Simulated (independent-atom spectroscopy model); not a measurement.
Calculated thin-foil intensities (RBEB ionisation, xraylib yields and rates) for an ideal detector. Only a fixed set of main lines is modelled (Kα, Kβ; from Sc Lℓ, Lη, Lα, Lβ1-4,6,15, Lγ1-3; from Gd Mα and Mβ, which are rough), and Siegbahn partners within 80 eV are merged at their weighted mean. Lines under 0.5 % are left out. Conditions: 200 keV beam, spectrum up to 10 keV.

Problem. Which composition gives this spectrum?

| energy (keV) | relative intensity |
| --- | --- |
| 0.525 | 83.4 |
| 1.645 | 47.3 |
| 1.699 | 14.0 |
| 3.954 | 3.9 |
| 4.331 | 1.2 |
| 4.465 | 100.0 |
| 4.827 | 44.6 |
| 4.897 | 17.6 |
| 4.994 | 0.87 |
| 5.157 | 15.8 |
| 5.531 | 7.2 |
| 5.804 | 4.0 |
| 6.960 | 1.2 |
| 7.893 | 26.0 |
| 8.905 | 2.1 |
| 9.023 | 11.1 |
| 9.163 | 2.7 |
| 9.346 | 4.5 |

In this model the signal per atom, relative to the largest, is 0.294 for the peak at 0.525, 1.00 for the peak at 1.645, 0.529 for the peak at 4.465.

A. Ba₃Hf₂O₇
B. Ba₄HfO₆
C. Ba₂Hf₇O₁₆
D. Ba₂HfO₄

Solution. B. Assignments: 0.525 O Kα1,2, 1.645 Hf Mα1,2, 1.699 Hf Mβ, 3.954 Ba Lℓ, 4.331 Ba Lη, 4.465 Ba Lα1,2, 4.827 Ba Lβ1, 4.897 Ba Lβ3,4, 4.994 Ba Lβ6, 5.157 Ba Lβ2,15, 5.531 Ba Lγ1, 5.804 Ba Lγ2,3, 6.960 Hf Lℓ, 7.893 Hf Lα1,2, 8.905 Hf Lβ4, 9.023 Hf Lβ1, 9.163 Hf Lβ3, 9.346 Hf Lβ2,15. Intensity over signal per atom gives O 83.4/0.294 ≈ 280, Hf 47.3/1.00 ≈ 47, Ba 100.0/0.529 ≈ 190, in the ratio 6 : 1 : 4.
